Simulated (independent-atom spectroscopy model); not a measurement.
**KTlCo₄Se₄: X-ray fluorescence**

Material: KTlCo₄Se₄, density 6.553 g/cm³ (from a DFT-relaxed cell). Calculated with the Sherman equation for a thick sample under monochromatic light: primary fluorescence only, ideal detector. Only a fixed set of main lines is modelled (Kα, Kβ; from Sc Lℓ, Lη, Lα, Lβ1-4,6,15, Lγ1-3; from Gd Mα and Mβ, which are rough), and Siegbahn partners within 80 eV are merged at their weighted mean. Lines under 1 keV or 0.3 % are left out.

Conditions: 12 keV photons, incidence 60°, take-off 40° from the surface.

| energy (keV) | assignment | relative intensity | depth (μm) |
| --- | --- | --- | --- |
| 3.313 | K Kα1,2 | 0.56 | 1.0 |
| 6.925 | Co Kα1,2 | 100.0 | 4.7 |
| 7.649 | Co Kβ1,3 | 16.3 | 5.7 |

The depth is the 1/e sampling depth of each line in this geometry.

No peak is listed for Tl, Se: its lines are not excited, lie outside the range or fall under the cut.
